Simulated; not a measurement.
**Question.** Nb₂O₅ in space group C2/c (No. 15; Nb on 8f, O on 8f, O on 4e, O on 8f) is relaxed with plane-wave PAW PBEsol. What lattice parameters of the conventional cell result?

**Answer.** a = 12.786 Å, b = 4.887 Å, c = 5.553 Å, β = 104.4°.

**Question.** Give the free coordinates with the occupied sites.

**Answer.** In one choice of origin and axes:

| atom | site | symmetry | x | y | z |
|---|---|---|---|---|---|
| Nb | 8f | 1 | 0.3594 | 0.2586 | 0.2457 |
| O | 8f | 1 | 0.2056 | 0.0704 | 0.1280 |
| O | 4e | 2 | 0.0000 | 0.1058 | 0.7500 |
| O | 8f | 1 | 0.3893 | 0.0521 | 0.5235 |

**Question.** Is it a metal or does it have a gap at this level?

**Answer.** A gap of 2.60 eV, indirect.

The workflow started from a Materials Project entry (that database holds measured and hypothetical structures alike); the Crystallography Open Database files this formula in space group No. 15, but the cells were not matched. Whether it is the stable phase at ambient conditions was not checked. The cell was relaxed with PBEsol under the symmetry of its start; its stability against distortions is not shown here. No spin polarisation was allowed. Scalar-relativistic: spin–orbit coupling is off unless named, which matters more the heavier the elements.

Potentials: the earlier of the program's two PAW sets. The files were generated under PBE; for other functionals the program regenerates the frozen cores, and for LDA and PBEsol the local potential too.
